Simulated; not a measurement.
Relaxation of CaPtO2

The calculation used DFT PBEsol, scalar-relativistic, plane waves, PAW. Run with 420 eV cutoff, 18×18×18 k-mesh, Gaussian smearing of 0.10 eV, no spin polarisation.

What was changed in CoPtO2: Co → Ca on all its sites, cell and atoms relaxed.

Spin–orbit coupling is left out, which can shift energies with elements as heavy as these.

Command:

```bash
dft run input.yaml --threads 2 --pin off --max-ram 5120MiB --backend cpu --events-out ev --progress --plain --runs-dir out
```

Input:

```yaml
crystal:
  lattice:
    - [1.6258262974, 0.9386712505, 6.3149993709]
    - [-1.6258262974, 0.9386712505, 6.3149993709]
    - [0.0, -1.8773425009, 6.3149993709]
  atoms:
    - { symbol: Ca, position: [0.5, 0.5, 0.5] }
    - { symbol: Pt, position: [0.0, 0.0, 0.0] }
    - { symbol: O, position: [0.8997186959, 0.8997186959, 0.8997186959] }
    - { symbol: O, position: [0.1002813041, 0.1002813041, 0.1002813041] }
basis:
  ecutwfc: 420
kpoints:
  mp_grid: { grid: [18, 18, 18] }
hamiltonian:
  xc: pbesol
scf:
  occupations: { method: gaussian, width: 0.1 }
output:
  forces: true
  stress: true
  eigenvalues: true
  write_density: true
  write_potential: true
  elf: true
  volumetric_format: npy
relax:
  adjacent_minimum: "off"
  f_tol: 0.01
  max_steps: 60
  cell: { stress_tol: 0.1 }
```

F is the free energy. Steps run on the plane waves of an earlier cell, but the last one, and at times one on the way, on a freshly chosen basis, so a repeated geometry can differ a little in energy.

Steps:

```csv
step,F − F(1) (eV),largest force component (eV/Å),V (Å³/atom),P (GPa)
1,0.0000,0.053,14.456,0.45
2,-0.0018,0.053,14.623,-0.04
3,-0.0017,0.019,14.670,0.08
4,-0.0016,0.003,14.679,-0.02
5,-0.0047,0.004,14.679,0.07
6,-0.0044,0.000,14.709,0.01
7,-0.0048,0.000,14.709,0.02
```

Relaxed structure:

```yaml
crystal:
  lattice:
    - [1.64731, 0.95108, 6.25893]
    - [-1.64731, 0.95108, 6.25893]
    - [0.00000, -1.90215, 6.25893]
  atoms:
    - { symbol: Ca, position: [0.50000, 0.50000, 0.50000] }
    - { symbol: Pt, position: [0.00000, 0.00000, 0.00000] }
    - { symbol: O, position: [0.89906, 0.89906, 0.89906] }
    - { symbol: O, position: [0.10094, 0.10094, 0.10094] }
```

Symmetry: R-3m, No. 166, trigonal system. Conventional cell: a = 3.295 Å, b = 3.295 Å, c = 18.777 Å, α = 90.00°, β = 90.00°, γ = 120.00°. Ca (site symmetry -3m) is surrounded by 6 O at 2.27 Å. Pt (site symmetry -3m) has 2 O at 1.90 Å as nearest neighbours. 

The run converged. The run took 6.3 min on 2 threads of Intel(R) Xeon(R) Processor @ 2.50GHz (Skylake/Cascade Lake) (shared host), peak memory 0.9 GiB.